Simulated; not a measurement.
# One compound in many structure types

Screening note. Relaxing one composition in several structure types shows which are competitive, which pressure would favour, and how volume and gap change with structure.

YbGe2, AlB2 type, P6/mmm serves as the reference. The reference is the lowest phase computed, which need not be the stable form in nature.

Levels of theory: energy: PBE, total energy at 0 K with the change to a 700 eV cutoff added (comparable within one formula alone); volume per atom: PBE, relaxed cell; gap: PBE; bulk modulus: PBE, equation-of-state fit.

Definitions used: ΔE = E − E_ref; ΔV = V − V_ref; temperature scale ΔE/k_B = 11.605 K/meV × ΔE.

```
crystal                              E (eV/atom)  V (Å³/atom)  gap (eV)  B₀ (GPa)  ΔE (meV/atom)  ΔV (Å³/atom)  ΔE/k_B (K)
-----------------------------------  -----------  -----------  --------  --------  -------------  ------------  ----------
YbGe2, Al2Cu type, P4/mmm              −7461.969        23.46      0.00      53.9          107.0          1.15        1200
YbGe2, C54 type, Fddd                  −7462.009        21.57      0.00      53.9           67.0         −0.74         780
YbGe2, fluorite                        −7461.763        24.67      0.00      46.2          313.0          2.36        3600
YbGe2, AlB2 type, P6/mmm, reference    −7462.076        22.31      0.00      44.7            0.0          0.00           0
YbGe2, MoSi2 or CaC2 type              −7461.987        21.46      0.00      53.8           89.0         −0.85        1000
```

Started from generated or typed cells, with no claim that the phase is known: YbGe2, Al2Cu type, P4/mmm; YbGe2, C54 type, Fddd; YbGe2, fluorite; YbGe2, AlB2 type, P6/mmm; YbGe2, MoSi2 or CaC2 type. The true Al2Cu type is I4/mcm: the row named after it has the higher symmetry P4/mmm, so it is a different structure and says nothing about the Al2Cu type itself. No starting moments were set. Yb's 4f shell is full when it is divalent, and a trivalent, magnetic state could order the phases differently. No gap (0.00) means none at this level, which can close a small real gap. Spin–orbit coupling is left out unless named.

Arithmetic for YbGe2, C54 type, Fddd:

1. ΔE = 1000 × (−7462.009 − (−7462.076)) = 67.0 meV/atom
2. ΔV = 21.57 − 22.31 = −0.74 Å³/atom
3. ΔE/k_B: 11.605 × 67.0 = 780 K

Ranking by ΔE, lowest first: YbGe2, AlB2 type, P6/mmm (0.0 ± 5.0), YbGe2, C54 type, Fddd (67.0 ± 5.0), YbGe2, MoSi2 or CaC2 type (89.0 ± 5.0), YbGe2, Al2Cu type, P4/mmm (107.0 ± 5.0), YbGe2, fluorite (313.0 ± 5.0). The ± follows from allowances picked for this note (energy 0.004 eV/atom, 3 meV/atom on the figure itself), carried to first order and added in quadrature, each row's own inputs moving alone; ≈ joins neighbours closer than their two ± added in quadrature.

Denser than the reference, so favoured by pressure; with fixed volumes the enthalpies cross at P ≈ 0.1602 ΔE/|ΔV|: YbGe2, C54 type, Fddd 0.1602 × 67.0/0.74 = 15 GPa, YbGe2, MoSi2 or CaC2 type 0.1602 × 89.0/0.85 = 17 GPa. Each is against the reference alone, so another phase may come first, and differences in compressibility move them.

Vibrational free energy is left out, and phases that were not computed could lie lower. Rows are a sample of the computed phases of this formula. Limits of the draw: a spread of over 30 meV/atom, none over 0.9 eV/atom above the reference, within 8 meV/atom of the lowest or within 3 meV/atom of a neighbour. As a rule kept out of such tables: open-shell compounds run without a Hubbard term, cells found unstable in the tests at hand, cells close to a higher symmetry, and runs set to a pressure or over 12 % in volume from the crystal's fullest run.
